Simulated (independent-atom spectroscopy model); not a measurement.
Calculated for a thin film: kinematic factor at the mean atomic weight, Rutherford cross section in the laboratory frame with L'Ecuyer screening, area = atoms × cross section. Energy loss, isotope splitting and nuclear resonances are left out, resolution is ideal, and atoms about as light as the ion give no peak. Conditions: 2 MeV ⁴He ions, scattering angle 170°.

**Question.** Which composition gives this spectrum?

| energy (keV) | relative intensity |
| --- | --- |
| 725 | 4.4 |
| 1497 | 12.0 |
| 1755 | 100.0 |

In this model the signal per atom, relative to the largest, is 0.0219 for the peak at 725, 0.240 for the peak at 1497, 1.00 for the peak at 1755.

A. MnSb₂O₄
B. Mn₃SbO₈
C. MnSb₄O₁₂
D. Mn₂Sb₂O₇

**Answer.** A. Assignments: 725 O, 1497 Mn, 1755 Sb. Intensity over signal per atom gives O 4.4/0.0219 ≈ 200, Mn 12.0/0.240 ≈ 50, Sb 100.0/1.00 ≈ 100, in the ratio 4 : 1 : 2.
